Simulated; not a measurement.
Task: Each is relaxed and computed with an electronic-structure code at the PBE level (PAW). Which is the only metal?
(A) SiSnGeC, R3m (C on 3a, Si on 3a, Ge on 3a, Sn on 3a)
(B) SnC, zinc blende
(C) SiGe, R-3m (Si on 6c, Ge on 6c)
(D) SiC, 4H polytype

Result: A, SiSnGeC, R3m (C on 3a, Si on 3a, Ge on 3a, Sn on 3a). SiSnGeC: metal; SiGe: gap 0.38 eV (indirect); SiC: gap 2.22 eV (indirect); SnC: gap 0.62 eV (direct). Typed or built starts, not in the databases checked: SiSnGeC, R3m (C on 3a, Si on 3a, Ge on 3a, Sn on 3a); SiGe, R-3m (Si on 6c, Ge on 6c); SnC, zinc blende. All cells were relaxed under the symmetry of their starts (and spin orders); stability against distortions was not tested throughout. Scalar-relativistic: spin–orbit coupling is off unless named, which matters more the heavier the elements.

Potentials: the earlier of the program's two PAW sets.
